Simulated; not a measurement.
Monolayer Ag2Rh (P6/mmm in the vacuum cell, 3 atoms; Ag with 6 neighbours, Rh with 6 neighbours) is relaxed with PBE (plane waves, PAW). What in-plane lattice and thickness result?

a = 4.725 Å; 0.00 Å between the outermost nuclei.

Electronic character: metallic. Work function: 4.97 eV. Magnetic order: ferromagnetic. Net moment: 0.41 μB per atom.

The layer was typed in or built on a layer type; whether it exists free-standing was not checked. It is flat by the symmetry kept. The PBE relaxation kept the symmetry of its start; its stability against distortions is not shown here. Spin order of the final state: ferromagnetic, the only order run, not a proven ground state.

Potentials: the later of the program's two PAW sets.
